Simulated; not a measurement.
## Varying the input for Ba3SbP

All trials start from this input:

```yaml
crystal:
  lattice:
    - [6.113177, 0.0, 0.0]
    - [0.0, 6.113177, 0.0]
    - [0.0, 0.0, 6.113177]
  atoms:
    - { symbol: Ba, position: [0.0, 0.5, 0.5] }
    - { symbol: Ba, position: [0.5, 0.0, 0.5] }
    - { symbol: Ba, position: [0.5, 0.5, 0.0] }
    - { symbol: Sb, position: [0.0, 0.0, 0.0] }
    - { symbol: P, position: [0.5, 0.5, 0.5] }
basis:
  ecutwfc: 420
kpoints:
  mp_grid: { grid: [4, 4, 4] }
hamiltonian:
  xc: pbe
scf:
  occupations: { method: gaussian, width: 0.1 }
output:
  forces: true
  stress: true
  eigenvalues: true
```

Command:

```bash
dft run input.yaml --threads 1 --pin off --max-ram 1331MiB --backend cpu --events-out ev --progress --plain --runs-dir out
```

The run converges in 6 SCF iterations on 10 irreducible k-points: pressure -0.48 GPa, gap on the sampled k-points 0.39 eV.

These settings were drawn at random to show what each does; none of the numbers is a converged property of the crystal. Each trial's input is given as a difference from the reference's; energies are extrapolated to zero smearing where there is one, and pressure is positive in compression.

Trial 1:

```diff
 basis:
-  ecutwfc: 420
+  ecutwfc: "9 Ha"
 kpoints:
-  mp_grid: { grid: [4, 4, 4] }
+  mp_grid: { grid: [4, 4, 4], shift: [0.5, 0.5, 0] }
```

The run converges in 7 SCF iterations on 9 irreducible k-points: energy 385 meV per atom above the reference, pressure -0.52 GPa (unreliable at so low a cutoff), gap on the sampled k-points 1.03 eV. It warns that the cutoff lies under the recommended one, 420 eV for these potentials; that the mesh lowers the symmetry.

Trial 2 (origin moved):

```diff
 crystal:
   atoms:
-    - { symbol: Ba, position: [0.0, 0.5, 0.5] }
-    - { symbol: Ba, position: [0.5, 0.0, 0.5] }
-    - { symbol: Ba, position: [0.5, 0.5, 0.0] }
-    - { symbol: Sb, position: [0.0, 0.0, 0.0] }
-    - { symbol: P, position: [0.5, 0.5, 0.5] }
+    - { symbol: Ba, position: [0.564, 1.156, 1.029] }
+    - { symbol: Ba, position: [1.064, 0.656, 1.029] }
+    - { symbol: Ba, position: [1.064, 1.156, 0.529] }
+    - { symbol: Sb, position: [0.564, 0.656, 0.529] }
+    - { symbol: P, position: [1.064, 1.156, 1.029] }
 basis:
-  ecutwfc: 420
+  ecutwfc: 230
 kpoints:
+  band_path: { path: [[0, 0, 0], [0.5, 0, 0], [0.5, 0.5, 0.5]], npoints: 4 }
 hamiltonian:
-  xc: pbe
+  xc: blyp
 scf:
-  occupations: { method: gaussian, width: 0.1 }
+  occupations: { method: methfessel_paxton, width: "0.005 Ry" }
+  n_extra_bands: 2
```

The run converges in 8 SCF iterations on 10 irreducible k-points: pressure 1.13 GPa (unreliable at so low a cutoff), gap on the sampled k-points 0.47 eV. It warns that the cutoff lies under the recommended one, 420 eV for these potentials.

Trial 3:

```diff
 basis:
-  ecutwfc: 420
+  ecutwfc: "32 Ry"
 kpoints:
-  mp_grid: { grid: [4, 4, 4] }
+  mp_grid: { grid: [2, 2, 2] }
 hamiltonian:
-  xc: pbe
+  xc: blyp
 scf:
+  mixing: { ndim: 4 }
+  initial_density: { chi_scale: 0, normalization: atom }
+  eigensolver: { mixed_precision: false }
+  max_iter: 54
```

The run converges in 11 SCF iterations on 4 irreducible k-points: pressure 1.47 GPa, gap on the sampled k-points 0.43 eV.

Trial 4:

```diff
 kpoints:
-  mp_grid: { grid: [4, 4, 4] }
+  mp_grid: { grid: [1, 1, 1], shift: [0.25, 0.25, 0.25] }
 hamiltonian:
+  dispersion: none
 scf:
-  occupations: { method: gaussian, width: 0.1 }
+  occupations: { method: gaussian, width: "0.02 Ry" }
```

The run converges in 7 SCF iterations on 1 irreducible k-point: pressure -0.68 GPa, gap on the sampled k-points 2.10 eV.

Trial 5:

```diff
 kpoints:
-  mp_grid: { grid: [4, 4, 4] }
+  mp_grid: { grid: [1, 1, 1] }
 hamiltonian:
-  xc: pbe
+  xc: lda
 scf:
-  occupations: { method: gaussian, width: 0.1 }
+  occupations: { method: tetrahedron_uncorrected }
+  max_iter: 40
```

The run converges in 16 SCF iterations on 1 irreducible k-point: pressure 9.74 GPa, no gap. It warns that the tetrahedra were set aside for another filling of the bands.

Trial 6:

```diff
 basis:
-  ecutwfc: 420
+  ecutwfc: "18 Ha"
 kpoints:
-  mp_grid: { grid: [4, 4, 4] }
+  mp_grid: { grid: [2, 2, 2], shift: [0.5, 0.5, 0] }
 hamiltonian:
-  xc: pbe
+  xc: pbesol
 scf:
+  max_iter: 40
 output:
-  forces: true
+  forces: false
```

The run converges in 7 SCF iterations on 2 irreducible k-points: pressure -1.79 GPa, gap on the sampled k-points 1.76 eV. It warns that the mesh lowers the symmetry.

Trial 7:

```diff
 crystal:
   atoms:
-    - { symbol: P, position: [0.5, 0.5, 0.5] }
+    - { symbol: P, position: [0.5, 0.5, 0.5], spin: 0.5 }
 kpoints:
-  mp_grid: { grid: [4, 4, 4] }
+  mp_grid: { grid: [1, 1, 1] }
 hamiltonian:
-  xc: pbe
+  xc: revpbe
+  dispersion: d3bj
 scf:
+  lower_state_search: "off"
+  algorithm: density_mixing
+  max_iter: 40
 output:
+  populations: true
+magnetization:
+  spin_polarized: true
```

The run converges in 23 SCF iterations on 1 irreducible k-point: pressure 7.77 GPa, cell moment 5.98 μB.

Trial 8:

```diff
 basis:
-  ecutwfc: 420
+  ecutwfc: 500
 kpoints:
-  mp_grid: { grid: [4, 4, 4] }
+  mp_grid: { grid: [1, 1, 1] }
 hamiltonian:
-  xc: pbe
+  xc: r2scan
 scf:
-  occupations: { method: gaussian, width: 0.1 }
+  occupations: { method: fermi_dirac }
+  max_iter: 30
+  convergence: { dr2_threshold: "1e-4 eV" }
```

The run converges in 8 SCF iterations on 1 irreducible k-point: pressure 7.90 GPa. It warns that the SCF threshold is loose for the forces; that not every printed level is settled; that the SCF threshold is loose for the stress.

Trial 9:

```diff
 kpoints:
-  mp_grid: { grid: [4, 4, 4] }
+  mp_grid: { grid: [1, 1, 1], shift: [0.5, 0.5, 0] }
```

The run converges in 8 SCF iterations on 1 irreducible k-point: energy 379 meV per atom below the reference, pressure -2.65 GPa, gap on the sampled k-points 2.38 eV.

Wall times with 5 atoms in the input: LDA single point, 5.6 s; PBE single point (4 runs), 3.8 to 13 s each; PBEsol single point, 6.4 s; BLYP single point (2 runs), 8.1 to 8.8 s each; revPBE+D3(BJ) single point, 13 s; r2SCAN single point, 14 s. They ran on one thread (processor not recorded). The times give a sense of scale, and aren't a controlled comparison. The program was a development build.
